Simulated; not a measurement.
A run. Input:

Input:
```yaml
crystal:
  lattice:
    - [1.7977101346, 1.0379084301, 6.1499965143]
    - [-1.7977101346, 1.0379084301, 6.1499965143]
    - [0.0, -2.0758168603, 6.1499965143]
  atoms:
    - { symbol: Tb, position: [0.7392400388, 0.7392400388, 0.7392400388] }
    - { symbol: Tb, position: [0.2607599612, 0.2607599612, 0.2607599612] }
    - { symbol: C, position: [0.0, 0.0, 0.0] }
kpoints:
  mp_grid: { grid: [13, 13, 13] }
hamiltonian:
  xc: r2scan
  pseudopotentials: { kind: paw }
magnetization: { spin_polarized: true }
scf:
  occupations: { method: gaussian, width: 0.05 }
relax:
  f_tol: 0.01
  max_steps: 60
  cell: { stress_tol: 0.008 }
output: { eigenvalues: true, populations: true }
```

Output (shortened):

```
basis.fft_grid_basis auto: the FFT boxes are laid along the combinations [[1, 0, -1], [0, 1, -1], [0, 0, 1]] of the cell's own vectors, 3.595, 3.595 and 6.491 …
Tb: projections on atomic orbitals take those of the free atom [Kr 4d10] 4f9 5s2 5p6 5d0 6s2, of charge +0.00 (hamiltonian.pseudopotentials.projection_atoms) …
Pseudopotential: Tb, paw, valence charge 19
Pseudopotential: C, paw, valence charge 4
Functional definition: r2SCAN
Crystal: 3 atoms, lattice volume = 68.850 Å³
Basis set: ecut = 500 eV, 1745 PW (Γ), FFT grids on a1−a3, a2−a3, a3, exchange–correlation on 108×108×192 points (64 copies of the dense FFT grid, shifted against one another)
Bands: 34, of which v1, the nominal top of the filled ones, is band 21 counted from 1 (20 counted from 0)
Symmetry: 12 space group operations
Space group: R-3m (ITA 166), of the structure as read, at distance tolerance 4.1e-5 Å
k-points: 231 of 2197
Mixer restart at iter 1: flushing history
spin=Collinear: Kerker preconditioning applied to the charge; magnetization (m = ρ↑ − ρ↓) channel mixes plain (no charge-response kernel on spin).
Mixer restart at iter 6: flushing history
Mixer restart at iter 16: flushing history
Mixer restart at iter 17: flushing history
Mixer restart at iter 18: flushing history
Mixer restart at iter 21: flushing history
Mixer restart at iter 24: flushing history
SCF 1 converged in 31 iterations: F = -20166.723215 eV  dr2 = 2.59e-8
relax step   1: F+E_penalty+E_count = -20166.72321456 eV  Δ(F+E_penalty+E_count) = +0.000e0 eV  max|allowed force component| = 5.225e-4 eV/Å  Δτ_max = 0.0000 Å  P = +0.026 GPa  Ω = 68.850 Å³  (31 SCF iters, dr2 threshold 1.00e-7 eV, accepted)
Crystal: 3 atoms, lattice volume = 69.002 Å³
Basis set: ecut = 500 eV, 1757 PW (Γ), FFT grids on a1−a3, a2−a3, a3, exchange–correlation on 108×108×192 points (64 copies of the dense FFT grid, shifted against one another)
Starting moments: …; this step starts from the density that it was given
spin=Collinear: Kerker preconditioning applied to the charge; magnetization (m = ρ↑ − ρ↓) channel mixes plain (no charge-response kernel on spin).
SCF 2 converged in 12 iterations: F = -20166.723177 eV  dr2 = 1.22e-8
relax step   2: F+E_penalty+E_count = -20166.72317662 eV  Δ(F+E_penalty+E_count) = +3.794e-5 eV  max|allowed force component| = 1.198e-2 eV/Å  Δτ_max = 0.0031 Å  P = -0.013 GPa  Ω = 69.002 Å³  energy of the carried Pulay correction = -4.244e-5 eV  (12 SCF …
Crystal: 3 atoms, lattice volume = 68.883 Å³
spin=Collinear: Kerker preconditioning applied to the charge; magnetization (m = ρ↑ − ρ↓) channel mixes plain (no charge-response kernel on spin).
SCF 3 converged in 13 iterations: F = -20166.723081 eV  dr2 = 2.07e-9
relax step   3: F+E_penalty+E_count = -20166.72308080 eV  Δ(F+E_penalty+E_count) = +9.582e-5 eV  max|allowed force component| = 3.685e-2 eV/Å  Δτ_max = 0.0041 Å  P = -0.030 GPa  Ω = 68.883 Å³  energy of the carried Pulay correction = -7.248e-6 eV  (13 SCF …
Crystal: 3 atoms, lattice volume = 68.954 Å³
spin=Collinear: Kerker preconditioning applied to the charge; magnetization (m = ρ↑ − ρ↓) channel mixes plain (no charge-response kernel on spin).
SCF 4 converged in 23 iterations: F = -20166.723213 eV  dr2 = 1.25e-13
relax step   4: F+E_penalty+E_count = -20166.72321306 eV  Δ(F+E_penalty+E_count) = -3.644e-5 eV  max|allowed force component| = 1.872e-3 eV/Å  Δτ_max = 0.0012 Å  P = -0.011 GPa  Ω = 68.954 Å³  energy of the carried Pulay correction = -2.895e-5 eV  (23 SCF iters, accepted)
Crystal: 3 atoms, lattice volume = 68.925 Å³
spin=Collinear: Kerker preconditioning applied to the charge; magnetization (m = ρ↑ − ρ↓) channel mixes plain (no charge-response kernel on spin).
SCF 5 converged in 11 iterations: F = -20166.723225 eV  dr2 = 1.35e-9
relax step   5: F+E_penalty+E_count = -20166.72322523 eV  Δ(F+E_penalty+E_count) = -1.217e-5 eV  max|allowed force component| = 3.523e-4 eV/Å  Δτ_max = 0.0006 Å  P = -0.003 GPa  Ω = 68.925 Å³  energy of the carried Pulay correction = -2.061e-5 eV  (11 SCF …
Crystal: 3 atoms, lattice volume = 68.925 Å³
spin=Collinear: Kerker preconditioning applied to the charge; magnetization (m = ρ↑ − ρ↓) channel mixes plain (no charge-response kernel on spin).
SCF 6 converged in 14 iterations: F = -20166.723243 eV  dr2 = 1.90e-13
relax step   6: F+E_penalty+E_count = -20166.72324318 eV  Δ(F+E_penalty+E_count) = -1.795e-5 eV  max|allowed force component| = 3.841e-4 eV/Å  Δτ_max = 0.0000 Å  P = -0.003 GPa  Ω = 68.925 Å³  stress off target by 2.94e-3 GPa  SCF on the basis re-selected at …
the relaxation's final electronic state is not compared with the one that a single-point calculation of its input finds at the relaxed geometry …
SCF converged after 14 iterations
Stability not checked (another_mixer)
Magnetization: 12.9383 μB (27.4692 up, 14.5308 down)
Absolute magnetization: 13.1871 μB (∫|ρ↑−ρ↓|, with the PAW one-centre terms)
Spin contamination: 0.0553 ħ² per cell (⟨S²⟩ above its minimum at these occupations)
Per-site moments (μB) at R_I (Å): [(6.0461319974645145, 1.018982263312739), (6.046131997464515, 1.0189822633127392), (-0.12211600178515446, 1.018982263312739)]
Free energy (F): -20166.723243 eV
Harris-Foulkes:  -20166.723243 eV  (|F-HF|=1.09e-11)
Internal energy: -20166.720341 eV  (E = F + TS)
E sigma→0 (E₀):  -20166.721792 eV
Entropy (-TS):   -0.002902 eV (-0.967 meV/atom)
Fermi energy:    12.302611 eV
--- Per-component energies (eV) ---
  E_band       = -47.168600
  E_kinetic    = 801.433401
  E_local      = -6030.725668  (includes V_loc(G=0)·N_el)
  E_nonlocal   = 1330.296280
  E_hartree    = 2450.875978
  E_xc         = -412.336196
  E_vxc        = -523.361511  (∫ρ·V_xc dr)
  E_paw        = -13562.266432  (= ΣΔE_a)
  E_vpaw       = -555.676735  (= ΣTr[D̂ρ^β])
  E_aug_tail   =  0.000000  (compensation charges beyond the density's cutoff)
  E_vtau       = 29.113655  (kinetic-family band-sum trace: ∫τ·v_τ [+ j·A + Jᵃ·Aᵃ] dr)
  E_ewald      = -4744.810583
  E_core_change = 0.812879  (= ΣΔE_core)
  E_smearing   = -0.002902  (= −TS)
  E_closure    =  0.000000  (closes the sum)
  Σ components = -20166.723243   (vs F -20166.723243, Δ=0.00e0)
--- Forces (eV/Å), atoms counted from 1 ---
  atom   1  Tb     0.00000000     0.00000000    -0.00038409
  atom   2  Tb     0.00000000     0.00000000     0.00038409
  atom   3  C      0.00000000     0.00000000     0.00000000
  max |Σ_I F_I| component: 2.31e-18 eV/Å
--- Stress (GPa, compression-positive) ---
       -0.002938       0.000000       0.000000
        0.000000      -0.002938       0.000000
        0.000000       0.000000      -0.001710
  P = ⅓ Tr σ = -0.0025 GPa (-0.025 kbar)
--- Band table (eV; the first three rows and the last of 462) ---
  k-point 0 ↑: bands = ["-35.6676", "-35.6026", "-11.9609", "-11.3348", "-11.3348", "-11.2554", "-11.2547", "-11.2547", "2.1486", "6.8882", "6.9065", "6.9065", "6.9709", "6.9994", "6.9994", "7.0653", "7.0653", "7.0938", "7.0938", "7.1164", "7.1216", "8.1444", …
  k-point 1 ↑: bands = ["-35.6645", "-35.6012", "-11.9493", "-11.3746", "-11.3451", "-11.2856", "-11.2590", "-11.2528", "2.2084", "6.8950", "6.9044", "6.9109", "6.9791", "6.9978", "7.0008", "7.0616", "7.0648", "7.0896", "7.0925", "7.1111", "7.1150", "8.1495", …
  k-point 2 ↑: bands = ["-35.6557", "-35.5976", "-11.9181", "-11.4734", "-11.3725", "-11.3667", "-11.2717", "-11.2577", "2.3625", "6.8994", "6.9178", "6.9233", "6.9944", "7.0006", "7.0047", "7.0533", "7.0628", "7.0782", "7.0872", "7.0964", "7.1009", "8.1619", …
  k-point 230 ↓: bands = ["-32.3957", "-32.3274", "-9.6617", "-9.0973", "-8.9815", "-8.9767", "-8.9163", "-8.8905", "2.5601", "8.5340", "10.4163", "10.5422", "11.4850", "11.8007", "11.8365", "12.8550", "13.2011", "13.2131", "13.2161", "13.4502", "13.4716", …
--- Relaxed structure (5 steps of the walk, 4 accepted, 1 SCFs on fresh bases) ---
  F+E_penalty+E_count = -20166.72324318 eV   max|allowed force component| = 3.841e-4 eV/Å   (the final SCF, on the basis selected at the relaxed cell)
  cell:  # Å, volume = 68.9246 Å³
    - [1.7973652661694202, 1.0377093202383074, 6.159011224170743]
    - [-1.7973652661694202, 1.0377093202383074, 6.159011224170743]
    - [0.0, -2.075418640526687, 6.159011224162305]
  atoms:
    - { symbol: Tb, position: [0.7391734190353343, 0.7391734190353343, 0.7391734190353343] }
    - { symbol: Tb, position: [0.2608265809646656, 0.2608265809646656, 0.2608265809646656] }
    - { symbol: C, position: [0.0, 0.0, 0.0] }
--- Löwdin populations: 3 sites ---
  site symbol       q [e]    m [muB]
     0     Tb     18.6850     6.4507
     1     Tb     18.6850     6.4507
     2      C      4.4790    -0.0719
  spilling = 0.003598 (of n_electrons = 42.000000)
```

Cost: very roughly 12 core-minutes on shared cores.

The first step of the workflow began from a Materials Project structure, measured or hypothetical; the Crystallography Open Database copy checked does not list it. Its standing as an ambient phase is unchecked. Symmetry was held in the r²SCAN relaxation; whether a distortion lowers the energy is not shown. The run shown started spin-polarised, from site moments left out of the input above, and ended ferromagnetic; the last run of the workflow is ferromagnetic, chosen from 2 collinear starts compared on coarse meshes (ties went to the first, and starts can fall back to one state), not a proven ground state. Caveat: open 4f shells can settle in a state that is not the lowest. No Hubbard U is applied. Spin–orbit coupling is left out wherever it is not named.

Potentials: the later of the program's two PAW sets.

The program is a plane-wave DFT code.
